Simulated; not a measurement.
**Calculated ¹³⁹La NMR of the central transition for Sr2LaSbO6**

Cell: a Materials Project structure (computed, not necessarily an observed phase), taken as it stands.

Space group Pn-3:1 (No. 201); a = 8.5399 Å.

| site | Wyckoff | site symmetry | x | y | z |
| --- | --- | --- | --- | --- | --- |
| Sr1 | 2a | 23. | 0.5000 | 0.5000 | 0.5000 |
| Sr3 | 6d | 222.. | 0.0000 | 0.0000 | 0.5000 |
| La | 4c | .-3. | 0.7500 | 0.7500 | 0.7500 |
| Sb | 4b | .-3. | 0.2500 | 0.2500 | 0.2500 |
| O | 24h | 1 | 0.2144 | 0.2930 | 0.4798 |

One atom of each set is listed.

The numbers come from a DFT calculation (r2SCAN, plane waves and PAW, scalar-relativistic, 500 eV cutoff, Γ-centred 3×3×3 k-points, Fermi–Dirac smearing 0.02 eV).

¹³⁹La has I = 7/2 and Q = 206.0 mb (Pyykkö 2018); at 18.8 T its Larmor frequency is ν₀ = 113.9 MHz (from the bare nuclear moment; shielding lowers the observed one by a per cent or two). Only the quadrupole interaction is simulated: positions count from each site's isotropic chemical shift, and J coupling is left out, as are shift anisotropy and dipolar coupling, which fast spinning averages.

Simulated pattern of one La site (fast magic-angle spinning, Gaussian broadening 0.2 kHz):

```csv
offset (kHz),height
-5.144,0
-4.993,1
-4.841,4
-4.690,5
-4.538,5
-4.387,5
-4.235,6
-4.084,6
-3.932,6
-3.781,6
-3.629,6
-3.478,6
-3.326,8
-3.175,37
-3.023,80
-2.872,61
-2.720,47
-2.569,42
-2.417,39
-2.266,38
-2.114,37
-1.963,37
-1.812,37
-1.660,39
-1.509,40
-1.357,43
-1.206,48
-1.054,57
-0.903,80
-0.751,100
-0.600,31
-0.448,1
```

Question: Which |C_Q| and η does the pattern imply?

Answer: The pattern spans 4.24 kHz before broadening and its centre of gravity is at -1.98 kHz, which fixes P_Q; the places of the horns and steps fix η. That gives P_Q = 9.40 MHz, |C_Q| = 9.40 MHz and η = 0.00. The sign of C_Q can't be read from the pattern.

An axis of threefold or higher order runs through La, so V_zz lies along it and η is zero.

The largest force is 0.5 eV/Å, so the atoms aren't at the calculated equilibrium and relaxing them would move these values. Without spin–orbit coupling (the program notes it for La) the gradients can shift by some per cent, and by up to a factor of two, as the program warns.

Timing: the run behind this (40 atoms in its input) took 64 s of wall time on one thread of Intel Xeon 6975P-C (Granite Rapids). Command: `dft run input.yaml --threads 1 --pin off --max-ram 2560MiB --backend cpu --events-out ev --progress --plain --runs-dir out`. The host was shared, so the time is rough. The program was a development build.
